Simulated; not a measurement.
# CsCl-type YbMg

Method: r²SCAN, scalar-relativistic; no spin polarisation; PAW, 500 eV, 10×10×10 k-mesh, Gaussian smearing of 0.05 eV. The datasets are the program's generated set soft_2.

```xyz
2
Lattice="3.8599 0.0000 0.0000 0.0000 3.8599 0.0000 0.0000 0.0000 3.8599" Properties=species:S:1:pos:R:3 pbc="T T T"
Yb    0.0000    0.0000    0.0000
Mg    1.9299    1.9299    1.9299
```

This is a trial structure made by placing the elements on a prototype's sites, so it needn't be the stable form.

The run above is the reference. The same cell was run again with other input settings; several of them aren't fit for production, so the rows show the settings' effect and aren't properties of the material.

| keys changed | outcome | ΔE (meV/atom) | P (GPa) | gap on the mesh (eV) | cell moment (μB) | largest force component (eV/Å) | SCF iterations | rough core-seconds | new warnings |
| --- | --- | --- | --- | --- | --- | --- | --- | --- | --- |
| none (reference) | converged | 0.0 | 0.0 | metal | – | 0.000 | – | – | – |
| scf.occupations.method: "gaussian" → "methfessel_paxton"; scf.occupations.width: 0.05 → 0.3; basis.xc_grid: 3; scf.eigensolver.kind: "davidson" | converged | 24.6 | -0.3 | metal | – | 0.000 | 21 | 22 | – |
| kpoints.mp_grid.grid: [10, 10, 10] → [12, 12, 12]; basis.ecutrho_ratio: 4 → 8; accuracy: "high" | converged | 2.3 | -0.1 | metal | – | 0.000 | 18 | 30 | – |
| hamiltonian.hubbard: {"sites": [{"species": "Yb", "l": "f", "u_eff": 8.0}], "double_counting": "amf"} | converged | – | -0.1 | metal | – | 0.000 | 15 | 17 | filled band counts differ across k points |
| scf.initial_density.chi_scale: 0.3 | converged | 0.0 | 0.0 | metal | – | 0.000 | 15 | 19 | – |
| scf.lower_state_search: "light" | converged | 0.0 | 0.0 | metal | – | 0.000 | 15 | 17 | – |

ΔE is the energy with the smearing extrapolated to zero. It is left out where the change alters the Hamiltonian or the spin treatment. The varied runs start from atomic densities (corrected by the program's trained start where that serves), with the default search for lower states unless a row changes it.

What happens with these changes: basis.ecutwfc: 500 → "300 eV"; scf.eigensolver.kind: "davidson"?

outcome converged, ΔE (meV/atom) 57.2, P (GPa) 0.2, gap on the mesh (eV) metal, largest force component (eV/Å) 0.000, SCF iterations 14, rough core-seconds 8, new warnings cutoff below recommended.

What happens with these changes: scf.n_extra_bands: 32; hamiltonian.hubbard: {"sites": [{"species": "Yb", "l": "f", "u_eff": 4.0}], "double_counting": "amf"}?

outcome converged, P (GPa) 0.0, gap on the mesh (eV) metal, largest force component (eV/Å) 0.000, SCF iterations 17, rough core-seconds 27, new warnings filled band counts differ across k points.

Changing scf.initial_density.chi_scale only steers the path to self-consistency, so the energy stays within 0.5 meV/atom.

2 further runs (cut off, refused for memory, with changed atoms or starts, or in doubt) are left out.

Of the reference: Without a U the 4f levels of Yb lie too near the Fermi level, so their share of the states there, and what hangs on it, is overstated. For elements this heavy, spin–orbit coupling would shift levels and gaps; it isn't included here. Spin polarisation wasn't allowed in this run, so with an open shell this may not be the ground state.

Hardware used for the timed runs behind this: 2 threads of Arm Neoverse V1. The hosts were shared, and the program was a development build.
